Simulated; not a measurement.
BaPtSb-type AcIrGe

Computed with an electronic-structure code (plane waves, PAW, 600 eV cutoff): PBEsol, scalar-relativistic, no spin polarisation, Γ-centred 8×8×8 mesh, 0.05 eV Gaussian smearing. The datasets are the program's generated set soft_2.

```
Ac Ir Ge
1.0
     4.28237    0.00000    0.00000
    -2.14119    3.70864    0.00000
     0.00000    0.00000    4.43415
Ac Ir Ge
1 1 1
Direct
  0.00000 0.00000 0.00000
  0.66667 0.33333 0.50000
  0.33333 0.66667 0.50000
```

This is a trial structure made by placing the elements on a prototype's sites, so it needn't be the stable form.

Q: Which orbitals carry the states at the Fermi level, and how many states are there?

A: Within 0.1 eV of it: Ir 5d 35 %, Ac 6d 27 %, Ge 4p 26 % (shares among the projected shells). The density of states at the Fermi level is about 2.7 states/eV per cell, averaged over 0.3 eV.

Density of states (tetrahedra, averaged over 0.3 eV; states/eV per cell of 3 atoms; energy in eV from the Fermi level; projections on Löwdin-orthogonalised atomic orbitals, summed over sites):

```tsv
E	total	Ir 5d	Ac 5f	Ac 6d	Ge 4p	Ac 7s
-5.20	0.0	0.0	0.0	0.0	0.0	0.0
-4.90	1.6	0.3	0.0	0.3	0.6	0.1
-4.60	2.6	0.6	0.1	0.4	0.9	0.1
-4.30	2.1	0.8	0.1	0.2	0.7	0.1
-4.00	1.2	0.6	0.0	0.1	0.4	0.0
-3.70	1.9	0.9	0.0	0.2	0.5	0.1
-3.40	4.4	2.3	0.1	0.6	1.1	0.2
-3.10	3.3	1.8	0.1	0.4	0.7	0.1
-2.80	2.5	1.5	0.1	0.2	0.6	0.1
-2.50	3.9	2.5	0.1	0.6	0.3	0.1
-2.20	7.9	6.4	0.2	0.7	0.2	0.1
-1.90	3.5	2.6	0.1	0.4	0.1	0.0
-1.60	2.0	1.4	0.1	0.2	0.1	0.1
-1.30	2.1	1.3	0.1	0.3	0.2	0.1
-1.00	1.2	0.5	0.1	0.2	0.3	0.0
-0.70	1.6	0.7	0.1	0.3	0.4	0.0
-0.40	2.0	0.8	0.1	0.4	0.5	0.0
-0.10	3.2	1.2	0.2	0.9	0.8	0.0
0.20	2.4	0.7	0.2	0.6	0.7	0.0
0.50	2.4	0.6	0.2	0.8	0.6	0.1
0.80	2.4	0.4	0.2	1.1	0.5	0.1
1.10	1.9	0.3	0.2	1.1	0.2	0.0
1.40	2.4	0.3	0.3	1.4	0.2	0.0
1.70	1.0	0.1	0.2	0.6	0.1	0.0
2.00	0.3	0.0	0.1	0.1	0.0	0.0
2.30	0.2	0.0	0.0	0.1	0.0	0.0
2.60	0.3	0.0	0.1	0.1	0.0	0.0
2.90	1.4	0.2	0.3	0.6	0.1	0.0
3.20	1.9	0.2	0.5	0.7	0.2	0.0
3.50	2.0	0.3	0.4	0.9	0.1	0.1
3.80	3.1	0.4	0.8	1.4	0.2	0.1
4.10	3.9	0.4	1.2	1.5	0.3	0.1
4.40	4.1	0.3	1.7	1.2	0.3	0.1
4.70	4.6	0.2	2.5	1.2	0.2	0.1
5.00	4.6	0.2	2.7	1.1	0.1	0.1
5.30	5.3	0.2	3.2	1.1	0.2	0.1
5.60	5.8	0.1	3.9	1.1	0.2	0.2
5.90	8.2	0.2	6.0	1.2	0.2	0.2
```

These numbers lack spin–orbit coupling.

Timing: a run of the PBEsol single point behind this (3 atoms in its input) took 33 s of wall time on 4 threads of Arm Neoverse V2, with a peak memory of 0.84 GiB. Command: `dft run input.yaml --threads 4 --pin off --max-ram 4096MiB --backend cpu --events-out ev --progress --plain --runs-dir out`. The host was shared, and the program was a development build.
